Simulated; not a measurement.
Data:

HfC:
```
CELL_PARAMETERS angstrom
      0.00000     2.49800     2.49800
      2.49800     0.00000     2.49800
      2.49800     2.49800     0.00000
ATOMIC_POSITIONS crystal
  Hf 0.00000 0.00000 0.00000
  C  0.25000 0.25000 0.25000
```

This is the PBEsol-relaxed structure.

Question: All from DFT-PBEsol with PAW potentials, unless another level is named. Estimate the static dielectric constant ε0 (ions relaxed, cell fixed).

Answer: 30.1.

Question: Predict the electronic dielectric constant ε∞ (DFPT).

Answer: 22.4.

Question: Give the Born charges (a third of the trace).

Answer: Hf +4.15, C -4.15 e.

Space group F-43m (zinc blende). The start of the workflow was typed in or built on a structure type; neither database checked (COD, Materials Project) lists it. It is not the phase usual at ambient conditions (space group No. 225). The cell was relaxed with PBEsol under the symmetry of its start; whether a distortion lowers the energy is not shown. No spin polarisation was allowed. Scalar-relativistic: spin–orbit coupling is off unless named, which matters more the heavier the elements.

Potentials: the earlier of the program's two PAW sets. The files were generated under PBE; for other functionals the program regenerates the frozen cores, and for LDA and PBEsol the local potential too.
